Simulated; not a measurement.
**Two inputs for MoS2 with phosphorus replacing Mo**

This input was run with an electronic-structure code:

```yaml
crystal:
  lattice:
    - [9.507, 0.0, 0.0]
    - [-4.7535, 8.2333035138, 0.0]
    - [0.0, 0.0, 12.324]
  atoms:
    - { symbol: P, position: [0.1111111111, 0.2222222222, 0.25] }
    - { symbol: Mo, position: [0.1111111111, 0.5555555556, 0.25] }
    - { symbol: Mo, position: [0.1111111111, 0.8888888889, 0.25] }
    - { symbol: Mo, position: [0.4444444444, 0.2222222222, 0.25] }
    - { symbol: Mo, position: [0.4444444444, 0.5555555556, 0.25] }
    - { symbol: Mo, position: [0.4444444444, 0.8888888889, 0.25] }
    - { symbol: Mo, position: [0.7777777778, 0.2222222222, 0.25] }
    - { symbol: Mo, position: [0.7777777778, 0.5555555556, 0.25] }
    - { symbol: Mo, position: [0.7777777778, 0.8888888889, 0.25] }
    - { symbol: Mo, position: [0.2222222222, 0.1111111111, 0.75] }
    - { symbol: Mo, position: [0.2222222222, 0.4444444444, 0.75] }
    - { symbol: Mo, position: [0.2222222222, 0.7777777778, 0.75] }
    - { symbol: Mo, position: [0.5555555556, 0.1111111111, 0.75] }
    - { symbol: Mo, position: [0.5555555556, 0.4444444444, 0.75] }
    - { symbol: Mo, position: [0.5555555556, 0.7777777778, 0.75] }
    - { symbol: Mo, position: [0.8888888889, 0.1111111111, 0.75] }
    - { symbol: Mo, position: [0.8888888889, 0.4444444444, 0.75] }
    - { symbol: Mo, position: [0.8888888889, 0.7777777778, 0.75] }
    - { symbol: S, position: [0.1111111111, 0.2222222222, 0.623] }
    - { symbol: S, position: [0.1111111111, 0.5555555556, 0.623] }
    - { symbol: S, position: [0.1111111111, 0.8888888889, 0.623] }
    - { symbol: S, position: [0.4444444444, 0.2222222222, 0.623] }
    - { symbol: S, position: [0.4444444444, 0.5555555556, 0.623] }
    - { symbol: S, position: [0.4444444444, 0.8888888889, 0.623] }
    - { symbol: S, position: [0.7777777778, 0.2222222222, 0.623] }
    - { symbol: S, position: [0.7777777778, 0.5555555556, 0.623] }
    - { symbol: S, position: [0.7777777778, 0.8888888889, 0.623] }
    - { symbol: S, position: [0.2222222222, 0.1111111111, 0.123] }
    - { symbol: S, position: [0.2222222222, 0.4444444444, 0.123] }
    - { symbol: S, position: [0.2222222222, 0.7777777778, 0.123] }
    - { symbol: S, position: [0.5555555556, 0.1111111111, 0.123] }
    - { symbol: S, position: [0.5555555556, 0.4444444444, 0.123] }
    - { symbol: S, position: [0.5555555556, 0.7777777778, 0.123] }
    - { symbol: S, position: [0.8888888889, 0.1111111111, 0.123] }
    - { symbol: S, position: [0.8888888889, 0.4444444444, 0.123] }
    - { symbol: S, position: [0.8888888889, 0.7777777778, 0.123] }
    - { symbol: S, position: [0.1111111111, 0.2222222222, 0.877] }
    - { symbol: S, position: [0.1111111111, 0.5555555556, 0.877] }
    - { symbol: S, position: [0.1111111111, 0.8888888889, 0.877] }
    - { symbol: S, position: [0.4444444444, 0.2222222222, 0.877] }
    - { symbol: S, position: [0.4444444444, 0.5555555556, 0.877] }
    - { symbol: S, position: [0.4444444444, 0.8888888889, 0.877] }
    - { symbol: S, position: [0.7777777778, 0.2222222222, 0.877] }
    - { symbol: S, position: [0.7777777778, 0.5555555556, 0.877] }
    - { symbol: S, position: [0.7777777778, 0.8888888889, 0.877] }
    - { symbol: S, position: [0.2222222222, 0.1111111111, 0.377] }
    - { symbol: S, position: [0.2222222222, 0.4444444444, 0.377] }
    - { symbol: S, position: [0.2222222222, 0.7777777778, 0.377] }
    - { symbol: S, position: [0.5555555556, 0.1111111111, 0.377] }
    - { symbol: S, position: [0.5555555556, 0.4444444444, 0.377] }
    - { symbol: S, position: [0.5555555556, 0.7777777778, 0.377] }
    - { symbol: S, position: [0.8888888889, 0.1111111111, 0.377] }
    - { symbol: S, position: [0.8888888889, 0.4444444444, 0.377] }
    - { symbol: S, position: [0.8888888889, 0.7777777778, 0.377] }
total_charge: 0
kpoints:
  mp_grid: { grid: [3, 3, 2] }
scf:
  occupations: { method: fermi_dirac, width: 0.15 }
hamiltonian:
  xc: pbe
  pseudopotentials: { kind: paw }
output:
  forces: true
  stress: true
  populations: true
  efg:
    quadrupole_moments_barn: { Mo: -0.022, S: -0.0694 }
    contact_densities: true
```

```sh
dft run input.yaml --threads 4 --pin off --max-ram 8192MiB --backend cpu --events-out ev --progress --plain --runs-dir out
```

It converged. Of its output the block on the nuclei alone is shown, without the SCF iterations, energies, forces and stress (one atom of each set):

```
--- PAW observables at the nuclei: V_zz in 10²¹ V/m², potentials from the cell's mean, atoms counted from 1 ---
  atom   1  P  V_zz =    -1.201071   η = 0.0000   by run symmetry: allowed
            electrostatic potential = -1494.933210 V   contact ρ = 16038.664460 e/Å³
  atom   2  Mo V_zz =    -7.839474   η = 0.2560   by run symmetry: allowed   C_q = +4.1703 MHz
            electrostatic potential = -6351.033233 V   contact ρ = 595254.572119 e/Å³
  atom   6  Mo V_zz =    -7.384839   η = 0.0000   by run symmetry: allowed   C_q = +3.9284 MHz
            electrostatic potential = -6350.979543 V   contact ρ = 595254.806374 e/Å³
  atom   8  Mo V_zz =    -7.767360   η = 0.0000   by run symmetry: allowed   C_q = +4.1319 MHz
            electrostatic potential = -6350.966765 V   contact ρ = 595254.487093 e/Å³
  atom  10  Mo V_zz =    -7.525791   η = 0.0072   by run symmetry: allowed   C_q = +4.0034 MHz
            electrostatic potential = -6350.831958 V   contact ρ = 595254.635995 e/Å³
  atom  12  Mo V_zz =    -7.422111   η = 0.0091   by run symmetry: allowed   C_q = +3.9482 MHz
            electrostatic potential = -6350.828305 V   contact ρ = 595254.573216 e/Å³
  atom  14  Mo V_zz =    -7.349201   η = 0.0088   by run symmetry: allowed   C_q = +3.9095 MHz
            electrostatic potential = -6350.823408 V   contact ρ = 595254.562318 e/Å³
  atom  19  S  V_zz =    -5.339085   η = 0.0000   by run symmetry: allowed   C_q = +8.9594 MHz
            electrostatic potential = -1636.417407 V   contact ρ = 19771.639484 e/Å³
  atom  20  S  V_zz =    -5.091386   η = 0.0064   by run symmetry: allowed   C_q = +8.5438 MHz
            electrostatic potential = -1636.386832 V   contact ρ = 19771.522829 e/Å³
  atom  24  S  V_zz =    -5.068972   η = 0.0000   by run symmetry: allowed   C_q = +8.5062 MHz
            electrostatic potential = -1636.386335 V   contact ρ = 19771.553375 e/Å³
  atom  26  S  V_zz =    -5.105671   η = 0.0000   by run symmetry: allowed   C_q = +8.5677 MHz
            electrostatic potential = -1636.383741 V   contact ρ = 19771.499173 e/Å³
  atom  28  S  V_zz =    -4.231492   η = 0.7082   by run symmetry: allowed   C_q = +7.1008 MHz
            electrostatic potential = -1636.602877 V   contact ρ = 19772.616694 e/Å³
  atom  30  S  V_zz =    -4.973208   η = 0.1058   by run symmetry: allowed   C_q = +8.3455 MHz
            electrostatic potential = -1636.534197 V   contact ρ = 19771.495188 e/Å³
  atom  32  S  V_zz =    -5.258970   η = 0.0239   by run symmetry: allowed   C_q = +8.8250 MHz
            electrostatic potential = -1636.482205 V   contact ρ = 19771.382031 e/Å³
```

Problem. Can these gradients be trusted, and how do they compare with a run on standard settings?

Solution. Only as results of these settings. Against the standard input the change is `scf.occupations.width`: 0.01 → 0.15; `total_charge`: 1 → 0. A site carries the number of its first atom; V_zz in 10²¹ V/m².

```
site  V_zz standard  η standard  V_zz here  η here
   P          -1.29        0.00      -1.20    0.00
 Mo2          -8.75        0.27      -7.84    0.26
 Mo6          -8.34        0.00      -7.38    0.00
 Mo8          -8.62        0.00      -7.77    0.00
Mo10          -7.27        0.01      -7.53    0.01
Mo12          -7.17        0.01      -7.42    0.01
Mo14          -7.05        0.01      -7.35    0.01
 S20          -4.90        0.01      -5.09    0.01
 S26          -4.88        0.00      -5.11    0.00
 S28          -4.75        0.92      -4.23    0.71
 S30          -4.70        0.15      -4.97    0.11
 S32          -5.54        0.01      -5.26    0.02
```

The largest change of V_zz is on Mo6, from -8.34 to -7.38. The whole tensor moves most on Mo2, by 1.75 along its most changed direction. In per cent, |V_zz| changes by -11 to +4 on Mo, -11 to +6 on S (all sites that start above 2). Where |V_zz| stays above 0.1, η moves most on S28, from 0.92 to 0.71. The table leaves out 2 of the 14 sites, with |V_zz| up to 5.34; their tensors move by 0.18 at most along any direction. The statements above cover all sites. The changed cell is neutral, so it isn't the same charge state. It has an odd number of electrons and no spin polarisation, so the extra carrier is shared by both spins and spread out, where a real one carries spin and can localise. SCF iterations: 12 and 12.

On the reference run: The run isn't spin-polarised, and a state with spin may lie lower. The defect repeats with the cell of 54 atoms, so it feels its images: sites between two images don't show the values beside a lone defect, and zeros or small values of η there can come from the images' arrangement. Mo and S carry a gradient in the pure host already, so the values there aren't the defect's effect alone. A uniform background compensates the cell's charge. The defect cell has no gap above 0.1 eV on its mesh, so the values can hang on the smearing and the k-mesh. Without spin–orbit coupling (the program notes it for Mo) the gradients can shift by some per cent, and by up to a factor of two, as the program warns. The neighbours have not yet relaxed around the defect (largest force 0.85 eV/Å), so a real crystal will differ.

Two timed runs behind this (inputs of 54 atoms) took 1.8 min of wall time each, on 4 threads of Arm Neoverse V1. The machines were shared with other jobs. The program was a development build.
